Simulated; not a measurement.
Sn₃Pd:
```yaml
crystal:
  lattice:
    - [4.51290, 0.00000, 0.00000]
    - [0.00000, 4.51290, 0.00000]
    - [0.00000, 0.00000, 4.51290]
  atoms:
    - { symbol: Pd, position: [0.00000, 0.00000, 0.00000] }
    - { symbol: Sn, position: [0.00000, 0.50000, 0.50000] }
    - { symbol: Sn, position: [0.50000, 0.00000, 0.50000] }
    - { symbol: Sn, position: [0.50000, 0.50000, 0.00000] }
```

Relaxed with r²SCAN. Special points in fractions of this cell's reciprocal vectors: Γ (0.000, 0.000, 0.000); X (0.000, 0.500, 0.000); M (0.500, 0.500, 0.000); R (0.500, 0.500, 0.500).

List the band energies nearest the Fermi level at these points for plane-wave PAW r²SCAN with spin–orbit coupling.

In eV from the Fermi level; about four levels below and three above (degenerate sets whole), none deeper than 8.9 eV; points with the same levels are listed once.

| k | below | above |
|---|---|---|
| Γ | -1.40 -1.40 -1.40 -1.40 | 0.75 0.75 2.88 2.88 2.88 2.88 |
| X | -0.30 -0.30 -0.06 -0.06 | 0.53 0.53 1.02 1.02 |
| M | -2.07 -2.07 -1.97 -1.97 | 0.09 0.09 0.13 0.13 |
| R | -1.45 -1.45 -0.50 -0.50 | 7.36 7.36 7.36 7.36 |

Space group Pm-3m (Cu3Au type). The workflow started from an entry of the Crystallography Open Database (COD), which files this formula under 2 space groups. The cell is hypothetical: the entry is named atokite, a mineral that is really Pd₃Sn, but has Pd and Sn on each other's sites, hence the large change in volume on relaxation. The cell was relaxed with r²SCAN under the symmetry of its start; its stability against distortions is not shown here. The run is not spin-polarised. The volume moved by 46 % from the start of the relaxation.

Potentials: the later of the program's two PAW sets.
